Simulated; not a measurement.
According to PBE+D3(BJ) in a plane-wave PAW code, WS2 in the monoclinic phase (C2/m; S on 4i, S on 4i, W on 4i) relaxes to a = 12.580 Å, b = 3.211 Å, c = 5.700 Å, β = 113.8°. S on 4i has 3 nearest neighbours from 2.46 Å (trigonal pyramidal); S on 4i has 3 nearest neighbours from 2.39 Å (trigonal pyramidal). Against the elements it lies at -0.70 eV/atom, with no fitted shifts.

Electronic character: metallic (no gap). The magnetic state found is non-magnetic (starting moments vanished).

The start of the workflow was typed in or built on a structure type; neither database checked (COD, Materials Project) lists it. It is not the phase usual at ambient conditions (space group No. 194). The cell was relaxed with PBE+D3(BJ) under the symmetry of its start; whether a distortion lowers the energy is not shown. The workflow began spin-polarised and lost its moments. The references are the lowest solids computed at this level, not always the standard phases. Scalar-relativistic: spin–orbit coupling is off unless named, which matters more the heavier the elements.

Potentials: the earlier of the program's two PAW sets.
